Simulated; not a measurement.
CaB$_{2}$C$_{2}$ in space group I4/mcm (No. 140; Ca on 4a, B on 8h, C on 8h) under volume change, r²SCAN in a plane-wave PAW code, shape and atoms relaxed at each volume.

```tsv
V (Å³/atom)	E − E(relaxed) (meV/atom)	P (GPa)	gap on the k-mesh (eV)
9.611	34.1	12.34	0.64
9.928	14.5	7.67	0.64
10.245	3.5	3.58	0.66
10.562	0.0	0.00	0.68
10.879	(withheld)	(withheld)	(withheld)
11.195	12.1	-5.88	0.74
11.512	(withheld)	(withheld)	(withheld)
```

Q: Complete the blanks.

A: 
- 10.879, E − E(relaxed) (meV/atom): 3.2
- 10.879, P (GPa): -3.13
- 10.879, gap on the k-mesh (eV): 0.71
- 11.512, E − E(relaxed) (meV/atom): 26.2
- 11.512, P (GPa): -8.28
- 11.512, gap on the k-mesh (eV): 0.78

Q: What does a third-order Birch–Murnaghan fit give for V₀, B₀ and B′?

A: V₀ = 10.56 Å³/atom, B₀ = 111 GPa, B′ = 3.4.

Q: How does the gap respond to pressure near equilibrium?

A: dE_g/d ln V ≈ 0.8 eV, so dE_g/dP = −(dE_g/d ln V)/B₀ ≈ -7.1 meV/GPa (for the gap sampled on this mesh).

The first step of the workflow began from a Materials Project structure, measured or hypothetical; the Crystallography Open Database copy checked does not list it. With B and C taken as one species the cell has the higher symmetry P4/mmm, so it may be an ordered model of a mixed-site phase. Whether it is the stable phase at ambient conditions was not checked. Symmetry was held in the r²SCAN relaxation; its stability against distortions is not shown here.

Potentials: the later of the program's two PAW sets.
